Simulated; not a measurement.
**MnInCu4: balancing the decomposition**

Computed with DFT PBE, scalar-relativistic, plane waves, PAW. All cells share a 420 eV cutoff and Γ-centred k meshes spaced at most about 0.3 Å⁻¹ (about 0.25 or finer for metals, 2π included). Spin is collinear in cells that carry moments; the others ran without spin or lost their moments.

Energies over the elements count from the elements' standard structures at the same level, with no fitted energy shifts.

Temperature and zero-point effects are left out. Another magnetic order may lie lower.

A trial structure of MnInCu4 (reached from: random cell; relaxed: space group P4/mmm (No. 123), a = 3.419 Å, c = 8.380 Å) has a formation energy of 0.318 eV/atom. At its composition the lowest mixture among the elements and 12 reference phases computed alike (known compounds that weren't computed, and may change it: In4Cu9) consists of these:

```json
{"phase": "Mn (solid)", "source": "element", "ΔE_f (eV/atom)": "0.000"}
{"phase": "Cu (solid)", "source": "element", "ΔE_f (eV/atom)": "0.000"}
{"phase": "In3Cu7 (P-1)", "source": "Materials Project", "ΔE_f (eV/atom)": "-0.010"}
```

Q: Write the balanced decomposition and find its energy per atom, per formula unit and per mole of formula units.

A: Balancing Mn, In and Cu gives 3 MnInCu4 → 3 Mn + 5 Cu + In3Cu7. The left side holds 18 atoms, and the products take 3/18 (Mn), 5/18 (Cu) and 10/18 (In3Cu7) of them. The mixture therefore lies at 3/18 × (0.000) + 5/18 × (0.000) + 10/18 × (-0.010) = -0.006 eV/atom. The reaction energy is -0.006 − (0.318) = -0.324 eV/atom. Times 6 atoms that is -1.944 eV per MnInCu4, and times 96.485 it is -188 kJ per mole of MnInCu4. Decomposition is downhill, so the trial structure is unstable against this mixture.
